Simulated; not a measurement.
The start is a randomly generated symmetric cell of SiRu (space group No. 33). The cell and all atomic positions are relaxed at zero pressure with PBEsol (plane waves to 420 eV, PAW, scalar-relativistic). First-step values are on the input's coarse k-mesh.

Input (later rounds restart from its end on a renewed k-mesh):
Input:
```yaml
crystal:
  lattice:
    - [3.5646761, 0, 0]
    - [0, 6.2207738, 0]
    - [0, 0, 5.785579]
  atoms:
    - { symbol: Ru, position: [0.94761906, 0.61289982, 0.06389124] }
    - { symbol: Ru, position: [0.05238094, 0.38710018, 0.56389124] }
    - { symbol: Ru, position: [0.44761906, 0.88710018, 0.06389124] }
    - { symbol: Ru, position: [0.55238094, 0.11289982, 0.56389124] }
    - { symbol: Si, position: [0.60582314, 0.53215065, 0.84012445] }
    - { symbol: Si, position: [0.39417686, 0.46784935, 0.34012445] }
    - { symbol: Si, position: [0.10582314, 0.96784935, 0.84012445] }
    - { symbol: Si, position: [0.89417686, 0.03215065, 0.34012445] }
basis: { ecutwfc: 420, ecutrho_ratio: 4, xc_grid: 2, fft_grid_basis: typed }
kpoints: { mp_grid: { grid: [7, 4, 4] } }
hamiltonian:
  xc: pbesol
  dispersion: none
  pseudopotentials: { kind: paw }
scf: { occupations: { method: fermi_dirac, width: 0.05 } }
relax: { f_tol: 0.01, max_steps: 100, cell: { stress_tol: 0.02 } }
output: { forces: true, stress: true }
```

- Outcome = The space group goes from Pna2₁ (No. 33) to Pm-3m (No. 221); the end is CsCl type, with 2 atoms in the primitive cell
- Volume change = -23.2 %, from 16.04 to 12.32 Å³/atom
- Shortest distances (start → end) = The closest pairs of elements (up to four, under 3.6 Å), start → end: Ru–Si 1.85 → 2.52 Å; Ru–Ru 2.47 → 2.91 Å; Si–Si 3.02 → 2.91 Å
- Band gap at the end = zero (metallic)
- Optimiser moves = 20

The end point of the relaxation:

```cif
data_RuSi
_chemical_formula_sum 'Ru1 Si1'
_space_group_name_H-M_alt 'Pm-3m'
_space_group_IT_number 221
_space_group_name_Hall '-P 4 2 3'
_cell_length_a 2.90997
_cell_length_b 2.90997
_cell_length_c 2.90997
_cell_angle_alpha 90.000
_cell_angle_beta 90.000
_cell_angle_gamma 90.000
loop_
_atom_site_label
_atom_site_type_symbol
_atom_site_symmetry_multiplicity
_atom_site_Wyckoff_symbol
_atom_site_fract_x
_atom_site_fract_y
_atom_site_fract_z
_atom_site_occupancy
Ru1 Ru 1 a 0.00000 0.00000 0.00000 1
Si1 Si 1 b 0.50000 0.50000 0.50000 1
```

Final values are on a 16×16×16 k-mesh of the relaxed cell. The start holds a very short contact (Ru–Si 1.85 Å). No spin polarisation in the result.

The run could not lose the symmetry of its start.

The first start was generated by a random draw of sites in a space group. Materials Project lists a structure of SiRu in the same space group, Pm-3m (No. 221); the sites were not compared with it, nor with measured phases.
